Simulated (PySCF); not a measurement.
**C3H6BNO (SMILES CB1CN=CO1): values from several kinds of calculation**

| quantity | value | level | conditions |
|---|---|---|---|
| dipole moment | 1.52 D | PBE/def2-TZVP, PySCF | [1] |
| dipole moment | 1.61 D | ωB97X/def2-TZVP, PySCF | [1] |
| highest occupied level | -6.21 eV | PBE/def2-TZVP, PySCF | [1] |
| highest occupied level | -10.18 eV | ωB97X/def2-TZVP, PySCF | [1] |
| mean static polarisability | 57.2 bohr³ | PBE/def2-TZVP, PySCF | [1] |
| mean static polarisability | 54.5 bohr³ | ωB97X/def2-TZVP, PySCF | [1] |
| orbital gap | 4.75 eV | PBE/def2-TZVP, PySCF | [1] |
| orbital gap | 12.07 eV | ωB97X/def2-TZVP, PySCF | [1] |

[1] gas phase, geometry ωB97X-D3(BJ)/def2-SVP.

Read each number with its level of theory.
